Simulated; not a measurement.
Relaxed LaAlO3 (cubic perovskite):

```xyz
10
Lattice="7.5739 0.0000 0.0000 3.7869 3.7869 0.0000 3.7869 0.0000 3.7869" Properties=species:S:1:pos:R:3 pbc="T T T"
La     0.0000     0.0000     0.0000
La     3.7869     0.0000     0.0000
Al     9.4674     1.8935     1.8935
Al     5.6804     1.8935     1.8935
O      7.5739     1.8935     1.8935
O      3.7869     1.8935     1.8935
O      1.8935     1.8935     0.0000
O      5.6804     1.8935     0.0000
O      1.8935     0.0000     1.8935
O      5.6804     0.0000     1.8935
```

The atoms are displaced by Q × the pattern below (from a DFPT mode at R = (0.5, 0.5, 0.5), largest move 1; Q in Å), at fixed cell. It is one choice among 3 degenerate patterns. (q is in reciprocal vectors of the primitive cell; the cell shown is doubled to hold the pattern.)

```json
[
 {"atom": "O7", "x": "0.000", "y": "1.000", "z": "0.000"},
 {"atom": "O8", "x": "0.000", "y": "-1.000", "z": "0.000"},
 {"atom": "O9", "x": "0.000", "y": "0.000", "z": "-1.000"},
 {"atom": "O10", "x": "0.000", "y": "0.000", "z": "1.000"}
]
```

Atoms not listed stay in place.

These are r2SCAN (plane waves to 500 eV, PAW, scalar-relativistic) values and carry that method's errors. k mesh 9×9×9 (Γ-centred), Fermi-Dirac smearing 0.05 eV. E stands for the smeared free energy. LaAlO3 is run without spin polarisation. LaAlO3 was relaxed with its symmetry unable to fall. This is a high-temperature form of LaAlO3. The zero of ΔE is the undisplaced structure.

```
Q (Å)    ΔE (meV/cell)
-------  -------------
-0.4400          404.7
-0.3667       withheld
-0.2933           29.9
-0.2200          -16.2
-0.1467          -18.5
-0.0733           -6.4
0.0000             0.0
0.0733            -6.4
0.1467           -18.5
0.2200           -16.2
0.2933            29.9
0.3667        withheld
0.4400           404.7
```

Q: Fit an even polynomial form (powers 2, 4, 6) to the given rows and predict ΔE at Q = -0.3667.

A: Least squares on the 11 given rows: ΔE = (-1280)·Q² + (20140)·Q⁴ + (-14090)·Q⁶, in meV/cell with Q in Å; root-mean-square residual 0.12 meV/cell. At -0.3667 the fit gives 157.8 meV/cell; the calculation gives 156.3 meV/cell, so the interpolation is off by 1.5 (+1.0 %). The quadratic term alone would give -172.1 meV/cell: it is negative, as the undisplaced cell is unstable along this move.

(A displaced cell: forces are minus the slopes of the energy, force constants its curvatures, and phonons follow from these.)
